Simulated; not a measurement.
GdN (rock salt, space group No. 225) under volume change, r²SCAN (plane waves, PAW), scaled uniformly.

```json
[
 {"V (Å³/atom)": "13.997", "E − E(relaxed) (meV/atom)": "72.1", "P (GPa)": "18.10"},
 {"V (Å³/atom)": "14.458", "E − E(relaxed) (meV/atom)": "30.3", "P (GPa)": "11.11"},
 {"V (Å³/atom)": "14.920", "E − E(relaxed) (meV/atom)": "7.2", "P (GPa)": "5.13"},
 {"V (Å³/atom)": "15.381", "E − E(relaxed) (meV/atom)": "0.0", "P (GPa)": "0.00"},
 {"V (Å³/atom)": "15.843", "E − E(relaxed) (meV/atom)": "6.5", "P (GPa)": "-4.42"},
 {"V (Å³/atom)": "16.304", "E − E(relaxed) (meV/atom)": "24.9", "P (GPa)": "-8.22"},
 {"V (Å³/atom)": "16.765", "E − E(relaxed) (meV/atom)": "53.3", "P (GPa)": "-11.46"}
]
```

What does a third-order Birch–Murnaghan fit give for V₀, B₀ and B′?

V₀ = 15.38 Å³/atom, B₀ = 158 GPa, B′ = 4.1.

Space group Fm-3m (rock salt). The r²SCAN relaxation kept the symmetry of its start. Spin order of the final state: ferromagnetic, chosen from 3 collinear starts compared on coarse meshes (ties went to the first, and starts can fall back to one state), not a proven ground state. The 4f shell is in the valence, and the state reached may lie above the lowest one. Other orbital occupations within this spin state were not tried. No Hubbard U is applied. Spin–orbit coupling is left out wherever it is not named.

Potentials: the later of the program's two PAW sets.
